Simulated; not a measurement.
KAgCl2, ordered on the rocksalt lattice (R-3m) with 4 atoms a cell, relaxed with r2SCAN, was run in a PAW code under altered settings. All numbers are computed, without spin polarisation but where a row says otherwise.

```yaml
crystal:
  lattice:
    - [2.09824, 1.21142, 6.67169]
    - [-2.09824, 1.21142, 6.67169]
    - [0.00000, -2.42284, 6.67169]
  atoms:
    - { symbol: K, position: [0.00000, 0.00000, 0.00000] }
    - { symbol: Ag, position: [0.50000, 0.50000, 0.50000] }
    - { symbol: Cl, position: [0.23835, 0.23835, 0.23835] }
    - { symbol: Cl, position: [0.76165, 0.76165, 0.76165] }
```

The base run's other keys:
```yaml
kpoints:
  mp_grid: { grid: [4, 4, 4] }
hamiltonian:
  xc: hse06
scf:
  occupations: { method: fixed }
  n_extra_bands: 5
```

It takes 13 iterations with 1961 plane waves at 420 eV and 13 k points, and leaves a mean stress of +0.88 GPa. The gap over this mesh is 4.108 eV. It ran on 4 threads of Arm Neoverse N1 (shared host).

Outcomes, with energy and stress as changes against the base:
```tsv
setting	outcome	ΔF (meV/atom)	Δ mean stress (GPa)	gap on the mesh (eV)	iterations	wall time
PBE hybrid, exx coeff 0.35, omega 0.3 1/Å	converged	–	-0.1	4.394	14	38 s
PBE hybrid, exx coeff 0.3, omega 0.2078 1/Å	converged	–	-0.1	4.421	12	34 s
PBE hybrid, exx coeff -0.2, omega 0.1 1/Å	refused	–	–	–	–	0.04 s
scf.mixing.preconditioner: resta	converged	0.0	0.0	4.108	13	34 s
```
A dash marks a value that wasn't obtained or can't be compared. Stress is positive in compression. The base took 34 s.

- PBE hybrid, exx coeff 0.35, omega 0.3 1/Å. That is 35 % exact exchange, screened with ω = 0.3 1/Å, against HSE06's 25 % screened at 0.208 1/Å. The mean stress moves by -0.1 GPa and the gap on the mesh by +0.286 eV (to 4.394). Totals of different functionals aren't comparable.
- PBE hybrid, exx coeff 0.3, omega 0.2078 1/Å. That is 30 % exact exchange, screened with ω = 0.2078 1/Å, against HSE06's 25 % screened at 0.208 1/Å. The mean stress moves by -0.1 GPa and the gap on the mesh by +0.313 eV (to 4.421). Totals of different functionals aren't comparable.
- PBE hybrid, exx coeff -0.2, omega 0.1 1/Å. It is rejected at once. Error: invalid value for `hamiltonian.xc.exx.coeff`: must be finite and in (0, 1]; got -0.2

Within 1 meV an atom, 0.1 GPa and 0.005 eV of the base stay: scf.mixing.preconditioner: resta.

The runs are scalar-relativistic, without spin-orbit coupling.

The stress of a hybrid is loosely converged in these runs.
